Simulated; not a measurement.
Input:

Input:
```yaml
crystal:
  lattice:
    - [0.0, 2.0226558586, 2.0226558586]
    - [2.0226558586, 0.0, 2.0226558586]
    - [2.0226558586, 2.0226558586, 0.0]
  atoms:
    - { symbol: Al, position: [0.0, 0.0, 0.0] }
    - { symbol: N, position: [0.5, 0.5, 0.5] }
kpoints:
  mp_grid: { grid: [12, 12, 12] }
hamiltonian:
  xc: pbesol
  pseudopotentials: { kind: paw }
scf:
  occupations: { method: fixed }
phonons:
  method: dfpt
  response_accuracy: low
  eigenvectors: true
  rigid_motions: translations
  dielectric: true
```

Output (shortened):

```
Pseudopotential: Al, paw, valence charge 3
Pseudopotential: N, paw, valence charge 5
Functional definition: PBEsol
Crystal: 2 atoms, lattice volume = 16.550 Å³
Basis set: ecut = 420 eV, 331 PW (Γ), exchange–correlation on 40×40×40 points (8 copies of the dense FFT grid, shifted against one another)
Bands: 8, of which v1, the nominal top of the filled ones, is band 4 counted from 1 (3 counted from 0)
Symmetry: 48 space group operations
k-points: 163 of 1728 (irreducible under 8 space group operations, time reversal used)
SCF iter   1: F=—  HF=-905.759426 eV  |F-HF|=—  |Δ(HF+E_count)|=         —  Δρ=1.11e-2  dr2=1.95e-2  ethr=1.77e-3  ⟨swp⟩=4.2  Hψ=7911  notcnv=0  defer=276
preconditioner: auto → none
SCF iter   2: F=—  HF=-905.753776 eV  |F-HF|=—  |Δ(HF+E_count)|=   5.65e-3  Δρ=3.81e-3  dr2=1.61e-3  ethr=2.44e-4  ⟨swp⟩=2.6  Hψ=3209  notcnv=0  defer=317
SCF iter   3: F=—  HF=-905.753282 eV  |F-HF|=—  |Δ(HF+E_count)|=   4.94e-4  Δρ=8.25e-4  dr2=3.52e-5  ethr=2.01e-5  ⟨swp⟩=2.4  Hψ=2127  notcnv=0  defer=303
SCF iter   4: F=—  HF=-905.753293 eV  |F-HF|=—  |Δ(HF+E_count)|=   1.07e-5  Δρ=3.01e-5  dr2=5.65e-8  ethr=4.40e-7  ⟨swp⟩=1.2  Hψ=1334  notcnv=0  defer=121
SCF iter   5: F=—  HF=-905.753294 eV  |F-HF|=—  |Δ(HF+E_count)|=   6.57e-7  Δρ=3.93e-6  dr2=4.38e-10  ethr=7.06e-10  ⟨swp⟩=2.4  Hψ=1901  notcnv=0  defer=67
SCF iter   6: F=-905.753294 eV  HF=-905.753294 eV  |F-HF|=5.68e-13  |Δ(HF+E_count)|=  2.49e-10  Δρ=2.68e-7  dr2=4.10e-12  ethr=1.25e-12  ⟨swp⟩=6.2  Hψ=6799  notcnv=0
SCF 1 converged in 6 iterations: F = -905.753294 eV  dr2 = 4.10e-12
NSCF: frozen V_eff on 1 k-points
DFPT response loops at Γ: preconditioner auto → none (the input reference at scf.mixing.eps_inf says where Resta's filter doesn't serve); β = 0.50 …
SCF converged after 6 iterations
Free energy (F): -905.753294 eV
Harris-Foulkes:  -905.753294 eV  (|F-HF|=5.68e-13)
Internal energy: -905.753294 eV  (E = F + TS)
E sigma→0 (E₀):  -905.753294 eV
Fermi energy:    11.122638 eV
--- Per-component energies (eV) ---
  E_band       = 37.952093
  E_kinetic    = 162.366952
  E_local      = -168.405305  (includes V_loc(G=0)·N_el)
  E_nonlocal   = 54.449265
  E_hartree    = 61.046450
  E_xc         = -102.201590
  E_vxc        = -109.542730  (∫ρ·V_xc dr)
  E_paw        = -577.427599  (= ΣΔE_a)
  E_vpaw       = -23.009077  (= ΣTr[D̂ρ^β])
  E_aug_tail   = 0.000094  (compensation charges beyond the density's cutoff)
  E_ewald      = -335.628799
  E_core_change = 0.047238  (= ΣΔE_core)
  E_smearing   =  0.000000  (= −TS)
  E_closure    = 0.000000  (closes the sum)
  Σ components = -905.753294   (vs F -905.753294, Δ=0.00e0)
  [band-id]    e_kinetic+e_local+e_nonlocal+2·e_hartree+e_vxc+e_vpaw+e_augmentation_tail = 37.952100   (vs E_band 37.952093, Δ=6.39e-6)
--- Band table (eV; the first three rows and the last of 163) ---
  k-point 0: bands = ["-6.4004", "11.1226", "11.1226", "11.1226", "16.7506", "23.1013", "23.1013", "23.1013"]
  k-point 1: bands = ["-6.2570", "10.3845", "11.0351", "11.0351", "17.2171", "22.4113", "23.3215", "23.3215"]
  k-point 2: bands = ["-5.8355", "8.7179", "10.8096", "10.8096", "17.8978", "21.7274", "23.6569", "23.6569"]
  k-point 162: bands = ["-1.9575", "5.3772", "5.3772", "7.1846", "19.1681", "21.7135", "21.7135", "23.2789"]
--- Phonons (Γ-DFPT): 2 representative perturbations + reference, on 163 of 1728 k-points (Σ response iterations 5) ---
  ASR residual: 2.202e-4 → 0.000e0 eV/Å²; symmetrization residual: 2.542e-7 eV/Å²
  ASR residual per site (eV/Å²): 3.09e-5 2.20e-4
  Γ frequencies (cm⁻¹): 0.00 0.00 0.00 462.94 462.94 462.94
  ε∞ (high-frequency dielectric tensor):
        5.169696     0.000000     0.000000
        0.000000     5.169696     0.000000
        0.000000     0.000000     5.169696
  ε⁰ (static dielectric tensor: ions relaxed, cell fixed):
       18.438056     0.000000     0.000000
        0.000000    18.438056     0.000000
        0.000000     0.000000    18.438056
  ε⁰ − ε∞ (ionic part):
       13.268360     0.000000     0.000000
        0.000000    13.268360     0.000000
        0.000000     0.000000    13.268360
  softest optical mode at Γ: 462.94 cm⁻¹; the repairs (sum rule, projections) moved no ω² at Γ by more than (2.07 cm⁻¹)²
  Born effective charges Z* (e; rows j = field, columns β = displacement):
    site 0:
         2.96957    0.00000    0.00000
         0.00000    2.96957    0.00000
         0.00000    0.00000    2.96957
    site 1:
        -2.96957    0.00000    0.00000
         0.00000   -2.96957    0.00000
         0.00000    0.00000   -2.96957
  Z* charge neutrality: 6.380e-6 e pre-enforcement
  k-mesh period / interband length: 34.3 Å / 1.66 Å = 20.74 at k = (0.0000, -0.5000, -0.5000), direct gap 7.362 eV — 14 or more, which is no proof of convergence
  optical modes at Γ without the LO–TO term, one row a degenerate level:
      ω (cm⁻¹)  modes    IR ((D/Å)²/amu)
        462.94      3            66.1946
  optical modes at Γ + LO–TO along q̂ = [1.0000, 0.0000, 0.0000]:
      ω (cm⁻¹)  modes    IR ((D/Å)²/amu)
        462.94      2            44.1297
        874.28      1            22.0649
  optical modes at Γ + LO–TO along q̂ = [0.0000, 1.0000, 0.0000]:
      ω (cm⁻¹)  modes    IR ((D/Å)²/amu)
        462.94      2            44.1297
        874.28      1            22.0649
  optical modes at Γ + LO–TO along q̂ = [0.0000, 0.0000, 1.0000]:
      ω (cm⁻¹)  modes    IR ((D/Å)²/amu)
        462.94      2            44.1297
        874.28      1            22.0649
```

Cost: around 19 core-seconds (rough) on shared cores.

Space group Fm-3m (rock salt). This is a known high-pressure phase of the composition, computed here at zero pressure and temperature. The cell was relaxed with PBEsol under the symmetry of its start; phonons on a q-mesh show no instability. The volume moved by -16 % from the start of the relaxation.

Potentials: the later of the program's two PAW sets.

The program is a plane-wave DFT code.
